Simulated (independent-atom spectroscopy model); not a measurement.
**X-ray reflectivity of NbN / Rh / LiNbO₃ / WSe₂ / GaN**

Model calculation of the specular X-ray reflectivity by Parratt recursion with Névot-Croce roughness and Henke factors; no beam divergence or background; θ is the grazing angle of incidence, not 2θ. Photon energy 6930.3 eV; layers from the top.

```
 layer  density (g/cm³)  thickness (nm)  roughness of its top (nm)
   NbN             7.78            10.8                       0.87
    Rh            12.12            2.74                       0.44
LiNbO₃             4.34            18.2                       0.91
  WSe₂             9.06            2.35                       0.62
   GaN             6.15       substrate                       0.51
```

(θ (°), log₁₀ R): (0.080, -0.01), (0.110, -0.02), (0.140, -0.02), (0.170, -0.03), (0.200, -0.03), (0.230, -0.04), (0.260, -0.04), (0.290, -0.05), (0.320, -0.06), (0.350, -0.08), (0.380, -0.12), (0.410, -0.14), (0.440, -0.21), (0.470, -0.39), (0.500, -0.64), (0.530, -0.97), (0.560, -1.80), (0.590, -1.85), (0.620, -1.24), (0.650, -1.17), (0.680, -1.32), (0.710, -1.45), (0.740, -1.42), (0.770, -1.44), (0.800, -1.63), (0.830, -2.04), (0.860, -2.58), (0.890, -2.69), (0.920, -2.74), (0.950, -2.80), (0.980, -2.40), (1.010, -2.08), (1.040, -1.97), (1.070, -2.06), (1.100, -2.34), (1.130, -2.83), (1.160, -3.29), (1.190, -3.17), (1.220, -3.13), (1.250, -3.22), (1.280, -3.17), (1.310, -3.04), (1.340, -3.05), (1.370, -3.27), (1.400, -3.69), (1.430, -3.67), (1.460, -3.33), (1.490, -3.20), (1.520, -3.30), (1.550, -3.62), (1.580, -4.32), (1.610, -6.39), (1.640, -4.70), (1.670, -4.55), (1.700, -4.66), (1.730, -4.57), (1.760, -4.38), (1.790, -4.37), (1.820, -4.63), (1.850, -5.22)

The reflectivity stays below one half from 0.47° on. Away from its ends the grid shows 8 minima deeper than 0.02 in log₁₀ R, and log₁₀ R is -5.2 at 1.85°.
